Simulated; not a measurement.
A starting guess for Si:

```yaml
crystal:
  lattice:
    - [0.00000, 2.71500, 2.71500]
    - [2.71500, 0.00000, 2.71500]
    - [2.71500, 2.71500, 0.00000]
  atoms:
    - { symbol: Si, position: [0.50000, 0.50000, 0.50000] }
    - { symbol: Si, position: [0.75000, 0.75000, 0.75000] }
```

**Question.** What pressure does the unnamed program at the PBE level (PAW) find here?

**Answer.** 2.1 GPa.

**Question.** Cell and atoms are relaxed under the start's symmetry. What changes?

**Answer.** The volume grows by 2.2 % and the energy changes by -3 meV/atom; space group Fd-3m. Structure at the end of this first relaxation, on an 8×8×8 k-mesh:
```yaml
crystal:
  lattice:
    - [0.00000, 2.73492, 2.73492]
    - [2.73492, 0.00000, 2.73492]
    - [2.73492, 2.73492, 0.00000]
  atoms:
    - { symbol: Si, position: [0.50000, 0.50000, 0.50000] }
    - { symbol: Si, position: [0.75000, 0.75000, 0.75000] }
```

Symmetry was held in the PBE relaxation.

Potentials: the later of the program's two PAW sets.
